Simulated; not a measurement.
Relaxed candidate structures of GaAs:

A. Pmma (No. 51), oP4; a = 3.576 Å, b = 5.419 Å, c = 4.199 Å, α = β = γ = 90.00°; Ga 2e (0.250, 0.000, 0.245); As 2f (0.250, 0.500, 0.304)

B. F-43m (No. 216), cF8, zinc blende type; a = b = c = 5.665 Å, α = β = γ = 90.00°; As 4c (0.250, 0.250, 0.250); Ga 4b (0.500, 0.500, 0.500)

C. R-3m, hexagonal axes (No. 166), hR4; a = b = 4.149 Å, c = 19.676 Å, α = β = 90.00°, γ = 120.00°; As 6c (0.000, 0.000, 0.309); Ga 6c (0.000, 0.000, 0.181)

D. P6₃/mmc (No. 194), hP4, NiAs type; a = b = 3.739 Å, c = 6.314 Å, α = β = 90.00°, γ = 120.00°; Ga 2a (0.000, 0.000, 0.000); As 2c (0.333, 0.667, 0.250)

E. P-6m2 (No. 187), hP2, AFLOW prototype AB_hP2_187_d_a (B_h, as in WC); a = 3.7292 Å, b = 3.7292 Å, c = 3.2807 Å, α = 90.00°, β = 90.00°, γ = 120.00°; Ga 1a (0.000, 0.000, 0.000); As 1d (0.333, 0.667, 0.500)

### Question
Put the candidates in order of energy per atom, lowest first, for r2SCAN (plane waves to 500 eV, PAW, scalar-relativistic).

### Answer
B (reference, the lowest of the structures calculated here), D (+0.46 eV/atom), A (+0.51 eV/atom), E (+0.55 eV/atom), C (+0.60 eV/atom)

### Question
Give each candidate's band gap.

### Answer
No gap: A, C, D, E. B: 0.97 eV (no spin-orbit coupling).

Probably no minimum, since a slightly shaken restart fell lower: P6₃/mmc, hP4, NiAs type (by 0.45 eV/atom, to P6₃mc).  1 generated cell of layers, chains or molecules, poorly bound without dispersion, is left out. Each run could gain symmetry but not lose that of its start, so entries can be saddle points. From databases, or of a type measured for this composition: F-43m, cF8, zinc blende type; the others are generated cells (placed on structure types, drawn at random, substituted or restacked) that were not matched to a known phase here. Static energies at zero pressure. No spin polarisation in the result.
